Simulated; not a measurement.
Relaxed RuP₂ (space group Pnnm):

```
RuP2
1.0
   10.15369     0.00000     0.00000
    5.07684     5.83876     0.00000
    0.00000     0.00000     2.85013
P Ru
8 4
Direct
  0.73270   0.87187   0.50000
  0.23270   0.87187   0.50000
  0.26730   0.12813   0.50000
  0.76730   0.12813   0.50000
  0.10457   0.62813   0.00000
  0.60457   0.62813   0.00000
  0.89543   0.37187   0.00000
  0.39543   0.37187   0.00000
  0.00000   0.50000   0.50000
  0.50000   0.50000   0.50000
  0.00000   0.00000   0.00000
  0.50000   0.00000   0.00000
```

A phonon eigenvector at S = (0.5, 0.5, 0.0) is frozen into this cell: atom i moves by Q times the vector below, so Q is the largest atomic displacement, in Å. The cell is held. It is one choice among 2 degenerate patterns. (q is in reciprocal vectors of the primitive cell; the cell shown is doubled to hold the pattern.)

```tsv
atom	x	y	z
P1	0.626	-0.780	0.000
P2	-0.626	0.780	0.000
P3	0.626	-0.780	0.000
P4	-0.626	0.780	0.000
P5	-0.047	-0.313	0.000
P6	0.047	0.313	0.000
P7	-0.047	-0.313	0.000
P8	0.047	0.313	0.000
Ru9	-0.100	0.210	0.000
Ru10	0.100	-0.210	0.000
Ru11	0.237	-0.131	0.000
Ru12	-0.237	0.131	0.000
```

Method: LDA (plane waves to 420 eV, PAW, scalar-relativistic). k mesh 6×6×12 (Γ-centred), Fermi-Dirac smearing 0.05 eV. E stands for the smeared free energy. RuP2 is run without spin polarisation. RuP2 was relaxed with its symmetry unable to fall. ΔE is measured from the undisplaced structure.

| Q (Å) | ΔE (meV/cell) |
|---|---|
| -0.1000 | withheld |
| -0.0833 | 340 |
| -0.0667 | 217 |
| -0.0500 | 122 |
| -0.0333 | 54 |
| -0.0167 | 13 |
| 0.0000 | 0 |
| 0.0167 | 13 |
| 0.0333 | 54 |
| 0.0500 | 122 |
| 0.0667 | 217 |
| 0.0833 | 340 |
| 0.1000 | withheld |

Fit an even polynomial form (powers 2, 4) to the given rows and predict ΔE at Q = -0.1000.

Least squares on the 11 given rows: ΔE = (48530)·Q² + (66010)·Q⁴, in meV/cell with Q in Å; root-mean-square residual 0.3 meV/cell. At -0.1000 the fit gives 492 meV/cell; the calculation gives 491 meV/cell, so the extrapolation is off by 1 (+0.2 %). The quadratic term alone would give 485 meV/cell.

(For displaced atoms, the force is minus the slope of the energy, and its curvature is a force constant, which sets phonon frequencies.)
